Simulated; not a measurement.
YN (rock salt)

```
YN
1.0
    0.00000     2.45292     2.45292
    2.45292     0.00000     2.45292
    2.45292     2.45292     0.00000
Y N
1 1
Direct
  0.00000   0.00000   0.00000
  0.50000   0.50000   0.50000
```

E(V) scan at fixed shape, V₀ the volume above. Symmetry pins the atoms to their sites.

Calculation: PBE (plane waves to 420 eV, PAW, scalar-relativistic). k mesh 12×12×12 (Γ-centred), Fermi-Dirac smearing 0.05 eV. Energies are smeared free energies. Stress and pressure are positive under compression. The relaxation of YN began in P3_121 and ended in this group. YN is run without spin polarisation. YN was relaxed with its symmetry unable to fall. The zero of ΔE is the relaxed starting cell.

```
V (Å³/atom)  ΔE (meV/atom)
-----------  -------------
13.873                29.4
14.021                20.1
14.168                12.6
14.316                 7.0
14.464                 3.0
14.611                 0.8
14.759                 0.0
14.906                 0.7
15.054            withheld
15.201                 6.3
15.349                11.0
15.497                16.8
15.644                23.9
```

Task: Fit a third-order Birch-Murnaghan form (E₀, V₀, B₀, B₀′ free) to the given rows and predict ΔE at V = 15.054.

Result: Least squares on the 12 given rows: ΔE = E₀ + (9V₀B₀/16)·y²·[2 + (B₀′ − 4)y], y = (V₀/V)^(2/3) − 1, with V₀ = 14.759 Å³/atom, B₀ = 159.3 GPa (160.2 GPa = 1 eV/Å³; the term in eV is multiplied by 1000), B₀′ = 4.16, E₀ = 0.01 meV/atom; root-mean-square residual 0.04 meV/atom. At 15.054 the fit gives 2.8 meV/atom; the calculation gives 2.9 meV/atom, so the two agree to within the rounding of the energies. For the pressure the fit gives -3.0 GPa against the computed -3.0 GPa.

(Under strain, the slope of the energy per volume gives the stress and its curvature an elastic modulus.)
